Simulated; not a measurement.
# ScZn (Pm-3m), elastic constants by finite strains: input and output

Computed with r²SCAN, PAW on the program's default frozen-core files (fitted under PBE), scalar-relativistic; not a measurement.

Cell and atoms were relaxed beforehand by PAW with this functional.

Launched as:

```sh
dft run input.yaml --threads 1 --pin off --max-ram 2560MiB --backend cpu --events-out ev --progress --plain --runs-dir out
```

Input file:

```yaml
crystal:
  lattice:
    - [3.33096989658, 0.0, 0.0]
    - [0.0, 3.33096989658, 0.0]
    - [0.0, 0.0, 3.33096989658]
  atoms:
    - { symbol: Sc, position: [0.0, 0.0, 0.0] }
    - { symbol: Zn, position: [0.5, 0.5, 0.5] }
kpoints:
  mp_grid: { grid: [14, 14, 14] }
scf:
  occupations: { method: fermi_dirac, width: 0.05 }
hamiltonian:
  xc: r2scan
  pseudopotentials: { kind: paw }
elastic:
  mode: relaxed_ion
  stencil: two_point
  amplitude: 0.005
```

Output:

```
Warning: RAYON_NUM_THREADS=1 ignored (pool sized by the plan → 1); use --threads N
Engine: dft, x86_64-unknown-linux-gnu
Pseudopotentials: kind: paw
Pseudopotential: Sc, paw, valence charge 11, recommended cutoff 500 eV (meta_gga), Sc.paw
Pseudopotential: Zn, paw, valence charge 12, recommended cutoff 500 eV (meta_gga), Zn.paw
Functional definition: r2SCAN
  parameter k0 = 0.174
  parameter k1 = 0.065
  parameter a1 = 4.9479
  exchange = r2scan_x(k0 = k0, k1 = k1, a1 = a1)
  correlation = r2scan_c
Crystal: 2 atoms, lattice volume = 36.958 Å³
Basis set: ecut = 500 eV, 925 PW (Γ), exchange–correlation on 100×100×100 points (64 copies of the dense FFT grid, shifted against one another)
Bands: 16, of which v1, the nominal top of the filled ones, is band 12 counted from 1 (11 counted from 0)
Symmetry: 48 space group operations
Space group: Pm-3m (ITA 221), of the structure as read, at distance tolerance 3.3e-5 Å
k-points: 120 of 2744
Non-local potential: Sc, projectors of the file, l = 0: 3, l = 1: 2, l = 2: 3, l = 3: 1
Non-local potential: Zn, projectors of the file, l = 0: 2, l = 1: 2, l = 2: 3, l = 3: 1
PAW form: soft (Blöchl's): semilocal exchange-correlation on the pseudo side does not see the compensation charge
PAW frozen core: Sc, regenerated for the run's functional (the file was generated under x = pbe(κ = 0.804, μ = 0.2195149727645171), c = pbe(β = 0.06672455060314922))
PAW frozen core: Zn, regenerated for the run's functional (the file was generated under x = pbe(κ = 0.804, μ = 0.2195149727645171), c = pbe(β = 0.06672455060314922))
PAW one-centre angular grid: Sc, 590 points (default); XC on 160 Gauss nodes
PAW one-centre angular grid: Zn, 590 points (default); XC on 261 of its mesh's 2673 points in the sphere
Initial density: superposition of atomic densities (neutral atoms: chi_scale 0, normalization atom), corrected by the library's trained network
Initial wavefunctions: pseudopotential atomic-orbital guess
Functional: x = r2scan, c = r2scan; τ floored in thin density (d = 2e-4 eV/Å³)
SCF iter   1: F=—  HF=-5467.117052 eV  |F-HF|=—  |Δ(HF+E_count)|=         —  Δρ=2.05e-2  dr2=1.65e-1  dr2_τ=3.93e-3  ethr=1.77e-3  ⟨swp⟩=5.4  Hψ=9703  notcnv=0
preconditioner: auto → none  [metal: Δε(μ)=0.023 eV  Ē_g=8.684 eV  σ=0.050 eV  W_gap=0.11  n_scr=6 (ndim 8)  ℏωp=23.7 eV  f_vac=0.000  D(μ)=1.54/eV (n_scr^D=18)  sad-step TF]
SCF iter   2: F=—  HF=-5467.110172 eV  |F-HF|=—  |Δ(HF+E_count)|=   6.88e-3  Δρ=5.33e-3  dr2=1.70e-2  dr2_τ=8.04e-4  ethr=7.19e-4  ⟨swp⟩=2.0  Hψ=4310  notcnv=0
SCF iter   3: F=—  HF=-5467.102009 eV  |F-HF|=—  |Δ(HF+E_count)|=   8.16e-3  Δρ=3.35e-3  dr2=2.57e-3  dr2_τ=4.99e-4  ethr=7.40e-5  ⟨swp⟩=2.0  Hψ=3697  notcnv=0
SCF iter   4: F=—  HF=-5467.101450 eV  |F-HF|=—  |Δ(HF+E_count)|=   5.59e-4  Δρ=8.94e-4  dr2=1.27e-4  dr2_τ=3.48e-5  ethr=1.12e-5  ⟨swp⟩=2.0  Hψ=3551  notcnv=0
SCF iter   5: F=—  HF=-5467.101562 eV  |F-HF|=—  |Δ(HF+E_count)|=   1.12e-4  Δρ=3.08e-4  dr2=1.37e-5  dr2_τ=3.11e-6  ethr=5.51e-7  ⟨swp⟩=2.1  Hψ=3218  notcnv=0
SCF iter   6: F=—  HF=-5467.101587 eV  |F-HF|=—  |Δ(HF+E_count)|=   2.56e-5  Δρ=2.52e-5  dr2=1.11e-7  dr2_τ=5.38e-8  ethr=5.97e-8  ⟨swp⟩=2.0  Hψ=3186  notcnv=0
[... 59 lines left out ...]
SCF iter   2: F=—  HF=-5467.101366 eV  |F-HF|=—  |Δ(HF+E_count)|=   1.71e-6  Δρ=1.53e-5  dr2=3.79e-9  dr2_τ=2.24e-8  ethr=9.10e-11  ⟨swp⟩=2.5  Hψ=11961  notcnv=0
SCF iter   3: F=—  HF=-5467.101366 eV  |F-HF|=—  |Δ(HF+E_count)|=   5.84e-7  Δρ=4.66e-6  dr2=3.50e-9  dr2_τ=9.84e-10  ethr=1.65e-11  ⟨swp⟩=2.0  Hψ=12061  notcnv=0
SCF iter   4: F=—  HF=-5467.101366 eV  |F-HF|=—  |Δ(HF+E_count)|=   2.18e-8  Δρ=1.09e-6  dr2=4.10e-11  dr2_τ=1.06e-10  ethr=1.52e-11  ⟨swp⟩=2.0  Hψ=10715  notcnv=0
SCF iter   5: F=—  HF=-5467.101366 eV  |F-HF|=—  |Δ(HF+E_count)|=   2.81e-9  Δρ=2.27e-7  dr2=2.84e-12  dr2_τ=3.56e-12  ethr=1.78e-13 (applied; sched 1.00e-12)  ⟨swp⟩=2.0  Hψ=12715  notcnv=0
SCF iter   6: F=—  HF=-5467.101366 eV  |F-HF|=—  |Δ(HF+E_count)|=  8.82e-11  Δρ=3.34e-8  dr2=2.30e-13  dr2_τ=4.13e-14  ethr=1.23e-14 (applied; sched 1.00e-12)  ⟨swp⟩=2.1  Hψ=11627  notcnv=0
SCF iter   7: F=-5467.101366 eV  HF=-5467.101366 eV  |F-HF|=0.00e0  |Δ(HF+E_count)|=  2.73e-12  Δρ=1.39e-8  dr2=3.73e-14  dr2_τ=1.18e-14  ethr=1.00e-12  ⟨swp⟩=4.0  Hψ=24008  notcnv=0
SCF 6 converged in 7 iterations: F = -5467.101366 eV  dr2 = 3.73e-14
SCF converged after 2 iterations
Free energy (F): -5467.101588 eV
Harris-Foulkes:  -5467.101588 eV  (|F-HF|=2.73e-12)
Internal energy: -5467.088248 eV  (E = F + TS)
E sigma→0 (E₀):  -5467.094918 eV
Entropy (-TS):   -0.013340 eV (-6.670 meV/atom)
Fermi energy:    10.759472 eV
--- Per-component energies (eV) ---
  E_band       = -119.418476
  E_kinetic    = 391.890433
  E_local      = -2371.256996  (includes V_loc(G=0)·N_el)
  E_nonlocal   = 691.545747
  E_hartree    = 936.821272
  E_xc         = -226.024211
  E_vxc        = -198.332803  (∫ρ·V_xc dr)
  E_paw        = -2806.852759  (= ΣΔE_a)
  E_vpaw       = -519.678402  (= ΣTr[D̂ρ^β])
  E_aug_tail   = -0.000058  (compensation charges beyond the density's cutoff)
  E_vtau       = 12.771060  (kinetic-family band-sum trace: ∫τ·v_τ [+ j·A + Jᵃ·Aᵃ] dr)
  E_ewald      = -2082.790566
  E_core_change = -0.421111  (= ΣΔE_core)
  E_smearing   = -0.013340  (= −TS)
  E_closure    = -0.000000  (closes the sum)
  Σ components = -5467.101588   (vs F -5467.101588, Δ=0.00e0)
--- Forces (eV/Å), atoms counted from 1 ---
  atom   1  Sc    -0.00000000     0.00000000     0.00000000
  atom   2  Zn     0.00000000     0.00000000     0.00000000
  max |Σ_I F_I| component: 8.15e-30 eV/Å
--- Stress (GPa, compression-positive) ---
       -0.034607       0.000000       0.000000
       -0.000000      -0.034607       0.000000
        0.000000       0.000000      -0.034607
  P = ⅓ Tr σ = -0.0346 GPa (-0.346 kbar)
--- Elastic constants: 2 strain directions × 2 members + reference (group order 48) ---
  dense FFT box of the reference and of every strained cell: 25×25×25
  strains applied: 11, 23; error gains: componentwise 1.00 (the most a stress slope's error grows in a printed constant), spectral 1.73 (1 for all six strains in a standard setting)
  C = ∂σ_k/∂η_j (tension-positive GPa; Voigt order 11 22 33 23 13 12):
       116.572     64.459     64.459     -0.000     -0.000     -0.000
        64.459    116.572     64.459     -0.000     -0.000     -0.000
        64.459     64.459    116.572     -0.000     -0.000     -0.000
        -0.000     -0.000     -0.000     74.734      0.000      0.000
         0.000      0.000     -0.000     -0.000     74.734     -0.000
         0.000     -0.000      0.000      0.000      0.000     74.734
  reference stress σ⁰ (GPa):      0.035      0.035      0.035     -0.000     -0.000      0.000
  C* (energy form; C + prestress term) asymmetry max|C*_kj − C*_jk| = 1.421e-14 GPa — a small one proves nothing (zero by symmetry where the batch's group is 432, −43m or m−3m); a large one is finite-difference/SCF noise where ...
  moduli (Voigt/Reuss/Hill, GPa): K = 81.83/81.83/81.83   G = 55.26/42.77/49.02   E = 122.58   ν = 0.250
  mechanically stable: yes (min eigenvalue of sym C = 52.11 GPa)
  strain η (Voigt 11):  stress-route row diagonal C_11 = 116.57 GPa, energy-path curvature d²(F+E_count+ΔE)/dδ²/Ω₀ = 116.54 GPa
         δ    σ_11 (GPa)             F (eV)   n_scf  n_hpsi   n_pw
    -5.000e-3      -0.5592       -5467.1012779      10  106065    952   relax 0 steps, max|allowed force component| 3.94e-31 eV/Å
     5.000e-3       0.6065       -5467.1012113       8   95473    968   relax 0 steps, max|allowed force component| 1.58e-30 eV/Å
  strain η (Voigt 23):  stress-route row diagonal C_44 = 74.73 GPa, energy-path curvature d²(F+E_count+ΔE)/dδ²/Ω₀ = 74.72 GPa
         δ    σ_23 (GPa)             F (eV)   n_scf  n_hpsi   n_pw
    -5.000e-3      -0.3737       -5467.1013662       9  160083    960   relax 0 steps, max|allowed force component| 3.35e-30 eV/Å
     5.000e-3       0.3737       -5467.1013662       7  133109    960   relax 0 steps, max|allowed force component| 3.35e-30 eV/Å
```

The calculation finished and met its thresholds.

### Strained cells

Elastic constants of a crystal by Kohn-Sham DFT: slopes of the stress over finite engineering strains of the given cell, Voigt indices, Cartesian axes as in the input; stress of each strained cell less that at rest, tension positive.

```tsv
strain component	strain	stress xx (GPa)	stress yy (GPa)	stress zz (GPa)	stress yz (GPa)	stress xz (GPa)	stress xy (GPa)	relaxation steps
xx	-0.005	-0.5938	-0.3252	-0.3252	0	0	0	0
xx	0.005	0.5719	0.3194	0.3194	0	0	0	0
yz	-0.005	-0.0021	-0.0021	-0.0021	-0.3737	0	0	0
yz	0.005	-0.0021	-0.0021	-0.0021	0.3737	0	0	0
```

**Elastic moduli**

Hill averages of a grain aggregate, Debye temperature from the mean sound speed over directions.

```json
{
  "Bulk modulus": "81.83 GPa",
  "Shear modulus": "49.02 GPa",
  "Young modulus": "122.6 GPa",
  "Poisson ratio": "0.2503",
  "Bulk over shear modulus": "1.669",
  "Elastic anisotropy index": "1.46",
  "Least young modulus": "70.67 GPa",
  "Largest young modulus": "171.9 GPa",
  "Longitudinal sound speed": "5449 m/s",
  "Transverse sound speed": "3144 m/s",
  "Elastic debye temperature": "384.7 K",
  "Linear compressibility (x, y, z)": "4.074, 4.074, 4.074 1/TPa",
  "Zener ratio": "2.868",
  "Cauchy pressure": "-10.27 GPa"
}
```

Elastic constants:

* Pressure at rest: -0.035 GPa
* Least elastic eigenvalue: 52.11 GPa
* Elastically stable: yes

```tsv
index	elastic (GPa)
11	116.6
12	64.46
44	74.73
```

Limits of these numbers: frozen-core PAW files fitted under PBE, their cores solved anew for the functional of the run; responses of metals move with mesh and smearing.

It took 110 s on 1 thread of AMD EPYC 7R43 64-Core Processor (Zen 3), with other jobs on the host, peak memory 0.68 GiB.
